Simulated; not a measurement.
CaCu₅:
Space group P6/mmm (No. 191); a = b = 5.1237 Å, c = 4.0462 Å, α = β = 90.00°, γ = 120.00°

```json
[
 {"atom": "Ca", "site": "1a", "symmetry": "6/mmm", "x": "0.0000", "y": "0.0000", "z": "0.0000"},
 {"atom": "Cu", "site": "2c", "symmetry": "-6m2", "x": "0.3333", "y": "0.6667", "z": "0.0000"},
 {"atom": "Cu", "site": "3g", "symmetry": "mmm", "x": "0.5000", "y": "0.5000", "z": "0.5000"}
]
```

Relaxed at zero pressure with PBE in a plane-wave PAW code.

Q: The volume is raised by 9 % and shape and atoms relax at that volume. What pressure results, and how do the axes share the change?

A: -6.4 GPa; a 3.4 %, b 3.4 %, c 2.0 %; the energy rises by 30 meV/atom.

Q: Give the new structure.

A: 
Space group P6/mmm (No. 191); a = b = 5.2967 Å, c = 4.1270 Å, α = β = 90.00°, γ = 120.00°

```tsv
atom	site	symmetry	x	y	z
Ca	1a	6/mmm	0.0000	0.0000	0.0000
Cu	2c	-6m2	0.3333	0.6667	0.0000
Cu	3g	mmm	0.5000	0.5000	0.5000
```

The phase is kept; no other phase was compared at this pressure.

A made-up cell: these elements were put on the sites of a structure type; the Crystallography Open Database copy checked does not list it. Its standing as an ambient phase is unchecked. The cell was relaxed with PBE under the symmetry of its start; whether a distortion lowers the energy is not shown. No spin polarisation was allowed. Axis ratios of metals converge slowly with the k-mesh, so a and c are less sure than the volume.

Potentials: the later of the program's two PAW sets.
